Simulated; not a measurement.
BaF2 (space group Pnma)

```
BaF2
1.0
    6.51816     0.00000     0.00000
    0.00000     3.93165     0.00000
    0.00000     0.00000     7.76065
Ba F
4 8
Direct
  0.24988   0.75000   0.11795
  0.75012   0.25000   0.88205
  0.25012   0.25000   0.61795
  0.74988   0.75000   0.38205
  0.03304   0.25000   0.32950
  0.96696   0.75000   0.67050
  0.46696   0.75000   0.82950
  0.53304   0.25000   0.17050
  0.64153   0.25000   0.56803
  0.35847   0.75000   0.43197
  0.85847   0.75000   0.06803
  0.14153   0.25000   0.93197
```

The atoms are displaced by Q × the pattern below (from a DFPT mode at Γ, largest move 1; Q in Å), at fixed cell.

| atom | x | y | z |
|---|---|---|---|
| Ba1 | -0.138 | 0.000 | 0.135 |
| Ba2 | -0.138 | 0.000 | 0.135 |
| Ba3 | 0.138 | 0.000 | 0.135 |
| Ba4 | 0.138 | 0.000 | 0.135 |
| F5 | -0.740 | 0.000 | -0.673 |
| F6 | -0.740 | 0.000 | -0.673 |
| F7 | 0.740 | 0.000 | -0.673 |
| F8 | 0.740 | 0.000 | -0.673 |
| F9 | -0.917 | 0.000 | -0.302 |
| F10 | -0.917 | 0.000 | -0.302 |
| F11 | 0.917 | 0.000 | -0.302 |
| F12 | 0.917 | 0.000 | -0.302 |

All values below come from LDA (plane waves to 420 eV, PAW, scalar-relativistic). k mesh 4×7×4 (Γ-centred), Fermi-Dirac smearing 0.05 eV. E stands for the smeared free energy. BaF2 was relaxed with its symmetry unable to fall. This structure of BaF2 comes from the Materials Project and wasn't matched to a measured cell, so whether it has been observed is unchecked; the measured ambient cells at hand have space group No. 225. ΔE is measured from the undisplaced structure.

| Q (Å) | ΔE (meV/cell) |
|---|---|
| -0.2800 | withheld |
| -0.2333 | 700 |
| -0.1867 | 438 |
| -0.1400 | 242 |
| -0.0933 | 106 |
| -0.0467 | 26 |
| 0.0000 | 0 |
| 0.0467 | 26 |
| 0.0933 | 106 |
| 0.1400 | 242 |
| 0.1867 | 438 |
| 0.2333 | 700 |
| 0.2800 | withheld |

### Question
Fit an even polynomial form (powers 2, 4) to the given rows and predict ΔE at Q = -0.2800.

### Answer
Least squares on the 11 given rows: ΔE = (12050)·Q² + (14950)·Q⁴, in meV/cell with Q in Å; root-mean-square residual 0.2 meV/cell. At -0.2800 the fit gives 1037 meV/cell; the calculation gives 1034 meV/cell, so the extrapolation is off by 3 (+0.3 %). The quadratic term alone would give 945 meV/cell.

(A displaced cell: forces are minus the slopes of the energy, force constants its curvatures, and phonons follow from these.)
